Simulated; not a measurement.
## MoPd: what symmetry allows forces and stress to be

```
Mo Pd
1.0
     2.79367    0.00000   -0.00715
    -1.39684    2.42300    0.00358
    -0.01169    0.00000    4.43244
Mo Pd
1 1
Direct
  0.67907 0.35813 0.50000
  0.32093 0.64187 0.00000
```

All numbers below come from DFT PBEsol, scalar-relativistic, plane waves, PAW.

Cutoff 420 eV; k points 16×16×8 on the computed 2-atom cell (Γ-centred); Gaussian smearing, width 0.10 eV; no spin polarisation.

This distorted cell has space group C2, with 2 operations.

**Question.** Without a calculation: in which directions can each atom feel a force?

**Answer.** A force must be left unchanged by every operation that keeps its atom in place, so it lies in the space that those operations leave fixed. Atoms that the group maps onto each other feel forces of one size.
```tsv
atom	site symmetry	operations at the site	equivalent to atom	allowed force (Cartesian)
Mo1	2	2	1	along (0.00, 1.00, 0.00)
Pd2	2	2	2	along (0.00, 1.00, 0.00)
```

That leaves 2 independent force components of 6, tied by 1 condition that the forces sum to zero, so 1 remains. A relaxation in this cell that keeps the symmetry moves the atoms in these directions alone.

**Question.** And the stress tensor?

**Answer.** It must be invariant under the point group, which leaves 4 independent components: yz, xy vanish.

**Question.** Do the computed values obey this?

**Answer.** Yes. Forces (eV/Å):
```
Mo1  0.000 -0.489  0.000
Pd2  0.000  0.489  0.000
```

Stress (GPa, compression positive, xx yy zz yz xz xy): -4.70 -9.13 3.75 0.00 0.66 0.00. The program imposes the same operations on density, forces and stress, so this confirms the analysis and is no independent test of the calculation.

Run time: the PBEsol single point behind this (2 atoms in its input) took 29 s on one thread (processor not recorded). The program was a development build.
